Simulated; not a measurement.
Consider the following.

SrGa2:
```yaml
crystal:
  lattice:
    - [4.31695, 0.00000, 0.00000]
    - [-2.15848, 3.73859, 0.00000]
    - [0.00000, 0.00000, 4.77516]
  atoms:
    - { symbol: Sr, position: [0.00000, 0.00000, 0.00000] }
    - { symbol: Ga, position: [0.33333, 0.66667, 0.50000] }
    - { symbol: Ga, position: [0.66667, 0.33333, 0.50000] }
```

This is the r²SCAN-relaxed structure.

**Question.** All from DFT-r²SCAN with PAW potentials, unless another level is named. Predict the density of states at the Fermi level.

**Answer.** 0.39 states/eV per atom (mean over ±0.08 eV).

**Question.** Give the formation energy from the elements (no fitted shifts).

**Answer.** -0.60 eV/atom.

Space group P6/mmm. The workflow started from a Materials Project entry (that database holds measured and hypothetical structures alike); the Crystallography Open Database copy checked does not list it. Whether it is the stable phase at ambient conditions was not checked. The r²SCAN relaxation kept the symmetry of its start; its stability against distortions is not shown here. The references are the lowest solids computed at this level, not always the standard phases. Scalar-relativistic: spin–orbit coupling is off unless named, which matters more the heavier the elements.

Potentials: the later of the program's two PAW sets.
